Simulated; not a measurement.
CaO in space group P4/nmm (No. 129; Ca on 2c, O on 2a) at seven volumes, PBE in a plane-wave PAW code, shape and atoms relaxed at each. One row is withheld.

```
V (Å³/atom)  P (GPa)  gap on the k-mesh (eV)
-----------  -------  ----------------------
13.918          2.65                    3.40
14.377          1.51                    3.10
14.836             ?                       ?
15.295          0.00                    2.59
15.754         -0.48                    2.37
16.213         -0.83                    2.19
16.671         -1.07                    2.02
```

Q: Fit the shown pressures and predict the withheld one.

A: P = (3/2)B₀(x^(7/2) − x^(5/2))[1 + (3/4)(B′ − 4)(x − 1)] with x = (V₀/V)^(2/3). Least squares on the six rows gives V₀ = 15.294 Å³/atom, B₀ = 18.7 GPa, B′ = 9.04. At V = 14.836, x = 1.0205 and P = 0.65 GPa. The run itself gave 0.67 GPa.

Q: Do the same for the gap.

A: A parabola in y = ln(V/V₀) gives E_g = 2.59 + (-7.6)y + (11)y² eV; at y = -0.0304 that is 2.83 eV. The run gave 2.83 eV.

The start of the workflow was typed in or built on a structure type; neither database checked (COD, Materials Project) lists it. It is not the phase usual at ambient conditions (space group No. 225). The cell was relaxed with PBE under the symmetry of its start; whether a distortion lowers the energy is not shown.

Potentials: the earlier of the program's two PAW sets.
